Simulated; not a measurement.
ZrN (rock salt), conventional cell a = 4.586 Å, b = 4.586 Å, c = 4.586 Å, α = 90.00°, β = 90.00°, γ = 90.00°. The calculation uses the primitive cell of 2 atoms, to which meshes and values per cell refer.

This relaxed cell (volume V₀) is scaled evenly in all directions, its shape held. Symmetry pins the atoms to their sites.

Computed with r2SCAN (plane waves to 500 eV, PAW, scalar-relativistic). k mesh 18×18×18 (Γ-centred), Fermi-Dirac smearing 0.05 eV. Energies are smeared free energies. ZrN is run without spin polarisation. ZrN was relaxed with its symmetry unable to fall. ΔE is measured from the relaxed starting cell. The last digit holds for this mesh only.

```csv
V (Å³/atom),ΔE (meV/atom)
10.852,118.7
11.153,63.7
11.454,27.0
11.756,6.5
12.057,0.0
12.359,5.9
12.660,22.7
12.962,48.9
13.263,83.5
```

### Question
What is the fitted pressure derivative B₀′?

### Answer
4.3.

### Question
What bulk modulus B₀ follows from a third-order Birch-Murnaghan fit?

### Answer
262 GPa. Check by three points about V = 12.057 Å³/atom, step 0.603: d²E/dV² ≈ (27 − 2·0 + 23) meV / 0.603² = 0.138 eV/Å⁶, and V·d²E/dV² × 160.2 = 266 GPa.

(Under strain, the slope of the energy per volume gives the stress and its curvature an elastic modulus.)
